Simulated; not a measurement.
Given:

MgCl2 (CdI2 type)

```xyz
6
Lattice="3.5652 0.0000 0.0000 -1.7826 3.0876 0.0000 0.0000 0.0000 11.3784" Properties=species:S:1:pos:R:3 pbc="T T T"
Mg     0.0000     0.0000     0.0000
Mg     0.0000     0.0000     5.6892
Cl     0.0000     2.0584     1.3620
Cl     0.0000     2.0584     7.0512
Cl     1.7826     1.0292     4.3272
Cl     1.7826     1.0292    10.0165
```

The atoms are displaced by Q × the pattern below (from a DFPT mode at A = (0.0, 0.0, 0.5), largest move 1; Q in Å), at fixed cell. (q is in reciprocal vectors of the primitive cell; the cell shown is doubled to hold the pattern.)

```json
[
 {"atom": "Mg1", "x": "0.000", "y": "0.000", "z": "1.000"},
 {"atom": "Mg2", "x": "0.000", "y": "0.000", "z": "-1.000"},
 {"atom": "Cl3", "x": "0.000", "y": "0.000", "z": "-0.348"},
 {"atom": "Cl4", "x": "0.000", "y": "0.000", "z": "0.348"},
 {"atom": "Cl5", "x": "0.000", "y": "0.000", "z": "0.348"},
 {"atom": "Cl6", "x": "0.000", "y": "0.000", "z": "-0.348"}
]
```

All values below come from LDA (plane waves to 420 eV, PAW, scalar-relativistic). k mesh 11×11×3 (Γ-centred), Fermi-Dirac smearing 0.05 eV. E stands for the smeared free energy. MgCl2 was relaxed with its symmetry unable to fall. ΔE is measured from the undisplaced structure.

The scan covers Q from -0.280 to 0.280 Å in 13 points.

Question: Which space group does the distorted structure have?

Answer: P-3m1 (No. 164), the same type in a doubled cell.

Question: Is this a single well or a double well?

Answer: A single well with its minimum at or next to zero displacement.

Question: What is the energy change at Q = 0.280 Å?

Answer: 1490 meV/cell.

Question: What harmonic wavenumber does the curvature at Q = 0 give?

Answer: 404 cm⁻¹.

(For displaced atoms, the force is minus the slope of the energy, and its curvature is a force constant, which sets phonon frequencies.)
